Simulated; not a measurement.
# Li3Ac

The computed numbers are results of PBE, scalar-relativistic (no spin polarisation) in a plane-wave PAW code at 600 eV, 10×10×10 k-mesh, Gaussian smearing of 0.05 eV. The datasets are the program's generated set soft_2.

```yaml
crystal:
  lattice:
    - [-2.38424, 2.38424, 4.91152]
    - [2.38424, -2.38424, 4.91152]
    - [2.38424, 2.38424, -4.91152]
  atoms:
    - { symbol: Ac, position: [0.00000, 0.00000, 0.00000] }
    - { symbol: Li, position: [0.75000, 0.25000, 0.50000] }
    - { symbol: Li, position: [0.25000, 0.75000, 0.50000] }
    - { symbol: Li, position: [0.50000, 0.50000, 0.00000] }
```

The chain of runs began from a structure of the Materials Project database, expanded in volume; all values here are this work's own. Such entries can be computed or ordered models and not known phases.

The cell above was scaled in volume, and shape and atoms were relaxed at each volume within its symmetry. Energies are counted from the cell above.

The cell is relaxed to zero pressure at this level.

```csv
V (Å³/atom),ΔE (meV/atom),P from the stress (GPa)
26.803,2.35,0.73
27.362,0.46,0.35
27.920,0.00,0.01
28.479,0.52,-0.30
29.037,2.09,-0.59
29.875,6.23,-0.98
30.712,12.29,-1.33
```

Do the energies and the pressures agree? Compare −ΔE/ΔV between neighbouring points (1 meV/Å³ = 0.1602 GPa) with the mean of their pressures.

```tsv
interval (Å³/atom)	−ΔE/ΔV (GPa)	mean P (GPa)
26.80 to 27.36	0.5	0.5
27.36 to 27.92	0.1	0.2
27.92 to 28.48	-0.1	-0.1
28.48 to 29.04	-0.5	-0.4
29.04 to 29.87	-0.8	-0.8
29.87 to 30.71	-1.2	-1.2
```
They differ by 0.05 GPa at most.

What do the two routes give for V0, B0 and B0′?

A third-order Birch–Murnaghan fit of the energies: V0 = 27.92 Å³/atom, B0 = 16.2 GPa, B0′ = 3.3. A polynomial of P in ln V, with B = −dP/d ln V at P = 0: V0 = 27.94 Å³/atom, B0 = 16.4 GPa, B0′ = 3.5.

B0·V0 = 16.2 GPa × 27.92 Å³ = 2.82 eV/atom sets the scale: near the minimum ΔE ≈ ½ B0 V0 x², with x = V/V0 − 1, and a pressure of 0.16 GPa squeezes the volume by about 1 %. At the ends of the curve: x = −4.0 % predicts 2.2 meV/atom and the run gives 2.4; x = +10.0 % predicts 14.2 meV/atom and the run gives 12.3. The curve is steeper than the parabola on the compressed side and flatter on the expanded side: the bulk modulus rises with pressure.

No spin–orbit coupling, a notable omission for heavy elements. The run is a metal.

Wall times with 4 atoms in the input, where recorded: PBE fixed-volume relaxation (6 runs), 28 to 50 s each; PBE single point, 77 s. They ran on 2 threads (processor not recorded). Launch command: `dft run input.yaml --threads 2 --pin off --max-ram 2662MiB --backend cpu --events-out ev --progress --plain --runs-dir out`. Each time covers all that its run computed. The program was a development build.
